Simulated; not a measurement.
## Structure relaxation, NbN

The start is a generated trial cell of NbN in the rocksalt structure type. A full variable-cell relaxation at zero pressure is run with PBEsol (plane waves to 420 eV, PAW, scalar-relativistic). The first steps use a coarse 9×9×9 k-mesh.

Input geometry:
```yaml
crystal:
  lattice:
    - [0.00000, 2.11551, 2.11551]
    - [2.11551, 0.00000, 2.11551]
    - [2.11551, 2.11551, 0.00000]
  atoms:
    - { symbol: N, position: [0.00000, 0.00000, 0.00000] }
    - { symbol: Nb, position: [0.50000, 0.50000, 0.50000] }
```

### Question
By how much does the energy per atom fall from start to end?

### Answer
0.13 eV/atom.

### Question
How does the volume per atom move from start to end?

### Answer
+11.0 %, from 9.47 to 10.50 Å³/atom.

### Question
How do the shortest distances between atoms change?

### Answer
The closest pairs of elements (up to four, under 3.6 Å), start → end: N–Nb 2.12 → 2.19 Å; N–N 2.99 → 3.10 Å; Nb–Nb 2.99 → 3.10 Å.

### Question
What does it relax into? Give the structure.

### Answer

Space group Fm-3m (No. 225); a = b = c = 4.380 Å, α = β = γ = 90.00°

```tsv
atom	site	symmetry	x	y	z
N	4a	m-3m	0.0000	0.0000	0.0000
Nb	4b	m-3m	0.5000	0.5000	0.5000
```
(The calculation used a cell of 2 atoms; values per cell refer to that cell.)

The space group stays Fm-3m (No. 225) (the run could not lower it); the end is rock salt type, with 2 atoms in the primitive cell. Final values are on a 18×18×18 k-mesh of the relaxed cell. No spin polarisation in the result.

The run could not lose the symmetry of its start.

All atoms sit on sites fixed by symmetry, so only the cell could relax.
